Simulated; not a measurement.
InGaN$_{2}$:
```xyz
4
Lattice="3.3535 0.0000 0.0000 -1.6768 2.9042 0.0000 0.0000 0.0000 5.4996" Properties=species:S:1:pos:R:3 pbc="T T T"
In     0.0000     0.0000     5.4837
Ga     1.6768     0.9681     2.7273
N      1.6768     0.9681     0.8030
N      0.0000     0.0000     3.3139
```

Tensor components refer to the Cartesian frame of this cell.

Question: Give the high-frequency dielectric tensor and the Born effective charge tensors of the independent atoms from DFPT, DFT-PBEsol with PAW potentials.

Answer: 
ε∞:
```
8.52  0.00  0.00
0.00  8.52  0.00
0.00  0.00  8.20
```
Z* of atom 1 (In), rows: field, columns: displacement, in e:
```
2.77  0.00  0.00
0.00  2.77  0.00
0.00  0.00  2.92
```
Z* of atom 2 (Ga), rows: field, columns: displacement, in e:
```
2.71  0.00  0.00
0.00  2.71  0.00
0.00  0.00  2.85
```
Z* of atom 3 (N), rows: field, columns: displacement, in e:
```
-2.65   0.00   0.00
 0.00  -2.65   0.00
 0.00   0.00  -3.13
```
Z* of atom 4 (N), rows: field, columns: displacement, in e:
```
-2.82   0.00   0.00
 0.00  -2.82   0.00
 0.00   0.00  -2.65
```

Space group P3m1. The first step of the workflow began from a Materials Project structure, measured or hypothetical; the Crystallography Open Database copy checked does not list it. With In and Ga taken as one species the cell has the higher symmetry P6_3mc, so it may be an ordered model of a mixed-site phase. Whether it is the stable phase at ambient conditions was not checked. Symmetry was held in the PBEsol relaxation; of distortions, only those at the zone centre were tested. Spin–orbit coupling is left out wherever it is not named.

Potentials: the later of the program's two PAW sets.
